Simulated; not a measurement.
## How far is this RbBr2 from the hull?

The calculation used DFT PBE, scalar-relativistic, plane waves, PAW. Settings: cutoff 420 eV, Γ-centred meshes spaced at most about 0.3 Å⁻¹, and about 0.25 Å⁻¹ or finer for metals (2π included), Gaussian smearing. No spin polarisation.

Formation energies are uncorrected and refer to the elements' standard structures at the same level. The references include crystalline Br.

Temperature and zero-point effects are left out. In RbBr2 P4/mmm an odd number of electrons in the primitive cell allows no gap without spin; a larger cell or a magnetic state could open one. A magnetic state wasn't ruled out in cells without spin, among them RbBr2 P4/mmm. The reference form of Br is held partly by dispersion forces, which this level lacks.

The competitors are the elements and 2 reference phases of this chemical system (from databases or known types: RbBr, RbBr3), relaxed at the same level; other known phases may be missing.

The candidate was reached from: Rb between sheets of the Se type, stage 1.

```cif
data_structure
_symmetry_space_group_name_H-M 'P4/mmm'
_symmetry_Int_Tables_number 123
_cell_length_a 4.8913
_cell_length_b 4.8913
_cell_length_c 5.0587
_cell_angle_alpha 90.000
_cell_angle_beta 90.000
_cell_angle_gamma 90.000
_cell_volume 121.03
loop_
_atom_site_label
_atom_site_type_symbol
_atom_site_symmetry_multiplicity
_atom_site_Wyckoff_symbol
_atom_site_fract_x
_atom_site_fract_y
_atom_site_fract_z
_atom_site_occupancy
Rb1 Rb 1 b 0.00000 0.00000 0.50000 1
Br1 Br 2 f 0.00000 0.50000 0.00000 1
```

**Question.** Is it stable, and against what?

**Answer.** Not stable. Its formation energy is -0.980 eV/atom. The lowest competing mixture at this composition is this:

```tsv
phase	space group	source	share of atoms	ΔE_f (eV/atom)
Br	-	element	0.3333	0.000
RbBr	Fm-3m (No. 225)	textbook type	0.6667	-1.770
```

The mixture lies at -1.180 eV/atom, and the candidate lies 200 meV/atom above it (0.20 eV/atom from unrounded values). The candidate matches no cell in the subsets of the Crystallography Open Database and the Materials Project at hand. It is metastable at best. Whether it is a true minimum wasn't tested by phonons.
